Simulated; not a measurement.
TaS2 in space group P6_3/mmc (No. 194; Ta on 2d, S on 4e) is relaxed with DFT-PBE with PAW potentials. What lattice parameters of the conventional cell result?

a = 3.341 Å, c = 14.871 Å.

Give the free coordinates with the occupied sites.

In one choice of origin and axes:

| atom | site | symmetry | x | y | z |
|---|---|---|---|---|---|
| Ta | 2d | -6m2 | 0.6667 | 0.3333 | 0.2500 |
| S | 4e | 3m. | 0.0000 | 0.0000 | 0.1449 |

Is it a metal or does it have a gap at this level?

No gap at this level.

The first step of the workflow began from a Materials Project structure, measured or hypothetical; the Crystallography Open Database files this formula in space group No. 194, but the cells were not matched. It is not the phase usual at ambient conditions (space group No. 164). The PBE relaxation kept the symmetry of its start; its stability against distortions is not shown here. The run is not spin-polarised. A crystal of weakly bound layers computed without a dispersion correction: the cell and the soft elastic constants depend strongly on that. Scalar-relativistic: spin–orbit coupling is off unless named, which matters more the heavier the elements.

Potentials: the later of the program's two PAW sets.
